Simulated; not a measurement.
An input:

Input:
```yaml
crystal:
  lattice:
    - [3.5008824573, 0.0, 0.0]
    - [-1.7504412287, 3.0318531437, 0.0]
    - [0.0, 0.0, 5.851601119]
  atoms:
    - { symbol: Ga, position: [0.0, 0.0, 0.465930932] }
    - { symbol: Ga, position: [0.6666666667, 0.3333333333, 0.0403124754] }
    - { symbol: P, position: [0.0, 0.0, 0.8694433479] }
    - { symbol: N, position: [0.6666666667, 0.3333333333, 0.3743132448] }
kpoints:
  mp_grid: { grid: [13, 13, 7] }
basis: { xc_grid: 2 }
hamiltonian:
  xc: pbesol
  pseudopotentials: { paw: { folder: ./paw }, kind: paw }
scf:
  occupations: { method: gaussian, width: 0.05 }
relax:
  f_tol: 0.002
  max_steps: 60
  cell: { stress_tol: 0.015 }
output: { eigenvalues: true }
```

**Question.** How many symmetry operations and irreducible k-points will the run report?

**Answer.** 6 operations, 126 of 1183 k-points.

**Question.** With a cutoff of 420 eV, how many plane waves at Γ?

**Answer.** 1201.

It took about 70 core-seconds (a rough figure) on shared server cores.

Space group P3m1. The start of the workflow was typed in or built on a structure type; neither database checked (COD, Materials Project) lists it. Whether it is the stable phase at ambient conditions was not checked. Symmetry was held in the PBEsol relaxation; whether a distortion lowers the energy is not shown.

Potentials: the earlier of the program's two PAW sets. The files were generated under PBE; for other functionals the program regenerates the frozen cores, and for LDA and PBEsol the local potential too.

The program is a plane-wave DFT code.
